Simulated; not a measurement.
Sheets of one type (P4/mbm), the unnamed program at the PBE level (PAW); HSE06 gaps on those cells.

| layer | a (Å) |
|---|---|
| Zr | 5.574 |
| La | 6.449 |
| V | [?] |
| W | 4.947 |
| Mg | 5.844 |
| Ti | 5.087 |
| Yb | 7.225 |

Question: What belongs in the gaps?

Answer: 
- V, a (Å): 4.601

Caveat: open 4f shells can settle in a state that is not the lowest. Began spin-polarised and lost the moments: V, P4/mbm layer; Yb, P4/mbm layer. All cells were relaxed under the symmetry of their starts (and spin orders); stability against distortions was not tested throughout. Rows with no word on spin ran without spin polarisation. No Hubbard U is applied. Spin–orbit coupling is left out wherever it is not named. Constructed layers (a layer type filled with these elements): Zr, P4/mbm layer; La, P4/mbm layer; V, P4/mbm layer; W, P4/mbm layer; Mg, P4/mbm layer; Ti, P4/mbm layer; Yb, P4/mbm layer.

Potentials: the later of the program's two PAW sets.
